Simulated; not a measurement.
With plane-wave PAW LDA, ZrCl4 in the monoclinic phase (P2/c; Zr on 2e, Cl on 4g, Cl on 4g) relaxes to a = 6.144 Å, b = 7.146 Å, c = 6.075 Å, β = 109.2°. Cl on 4g has 2 nearest neighbours from 2.47 Å (bent). Against the elements it lies at -1774 meV/atom, with no fitted shifts.

It is gapped at this level: 3.34 eV (indirect). The electron mass is 1.4, 3.2, 5.1 mₑ (principal values). The hole mass is 0.93, 1.0, 7.7 mₑ (principal values).

An equation-of-state fit gives a bulk modulus of 14.4 GPa.

The first step of the workflow began from a Materials Project structure, measured or hypothetical; the Crystallography Open Database files this formula in space group No. 13, but the cells were not matched. Whether it is the stable phase at ambient conditions was not checked. The cell was relaxed with LDA under the symmetry of its start; its stability against distortions is not shown here. The run is not spin-polarised. A crystal of weakly bound chains computed without a dispersion correction: the cell and the soft elastic constants depend strongly on that. The references are the lowest solids computed at this level, not always the standard phases (solids in place of the gases). Spin–orbit coupling is left out wherever it is not named.

Potentials: the later of the program's two PAW sets.
